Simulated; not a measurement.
**Relaxing a structure of Cr**

The start is a generated cell, Cr placed in the AFLOW prototype A_tI8_139_h (as in C). The cell and all atomic positions are relaxed at zero pressure with PBEsol (plane waves to 420 eV, PAW, scalar-relativistic). The first steps use a coarse 12×12×12 k-mesh.

Initial structure:
```yaml
crystal:
  lattice:
    - [-2.75034, 2.75034, 1.57898]
    - [2.75034, -2.75034, 1.57898]
    - [2.75034, 2.75034, -1.57898]
  atoms:
    - { symbol: Cr, position: [0.17916, 0.17916, 0.35832] }
    - { symbol: Cr, position: [0.82084, 0.17916, 0.00000] }
    - { symbol: Cr, position: [0.17916, 0.82084, 0.00000] }
    - { symbol: Cr, position: [0.82084, 0.82084, 0.64168] }
```
Spin-polarised start, with parallel moments on Cr.

Task: What symmetry does the relaxed structure have?

Result: The space group goes from I4/mmm (No. 139) to Pm-3m (No. 221); the end is simple cubic type, with 1 atom in the primitive cell.

Task: What band gap does the relaxed structure have at this level?

Result: Zero (metallic).

Task: What does it relax into? Give the structure.

Result: 
Space group Pm-3m (No. 221); a = b = c = 2.3087 Å, α = β = γ = 90.00°

| atom | site | symmetry | x | y | z |
|---|---|---|---|---|---|
| Cr | 1a | m-3m | 0.0000 | 0.0000 | 0.0000 |

Final values are on a 20×20×20 k-mesh of the relaxed cell. The start holds a very short contact (Cr–Cr 1.93 Å). No spin polarisation in the result: the starting moments vanished. A magnetic state may lie lower.

The run could not lose the symmetry of its start, so the end can be a saddle point.

The relaxed structure here is a generated cell of Cr: the first start was made by placing the elements on the sites of a structure type, and the end was not matched to a known phase here, so it may be hypothetical. Known forms of Cr include space group No. 229.
